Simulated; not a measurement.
In r²SCAN in a plane-wave PAW code, AuBr in the tetragonal phase (I4_1/amd; Au on 8c, Br on 8e) relaxes to a = 7.160 Å, c = 9.198 Å. Au has 2 nearest neighbours from 2.43 Å (linear); Br has 2 nearest neighbours from 2.43 Å (bent). Against the elements it lies at -0.15 eV/atom, with no fitted shifts.

The Kohn–Sham gap is 2.37 eV (direct). The valence maximum lies at Γ and the conduction minimum at Γ. HSE06 on the same cell gives 2.86 eV. Gap from r²SCAN with spin–orbit coupling: 2.09 eV. The electron mass is 0.33, 2.9, 2.9 mₑ (principal values). The hole mass is 0.22, 2.3, 2.3 mₑ (principal values).

The bulk modulus is 14.4 GPa. Bader charges are Au +0.20, Br -0.20 e.

The workflow started from an entry of the Crystallography Open Database (COD), which files this formula under 2 space groups. Whether it is the stable phase at ambient conditions was not checked. The cell was relaxed with r²SCAN under the symmetry of its start; its stability against distortions is not shown here. The references are the lowest solids computed at this level, not always the standard phases. Spin–orbit coupling is left out wherever it is not named.

Potentials: the later of the program's two PAW sets.
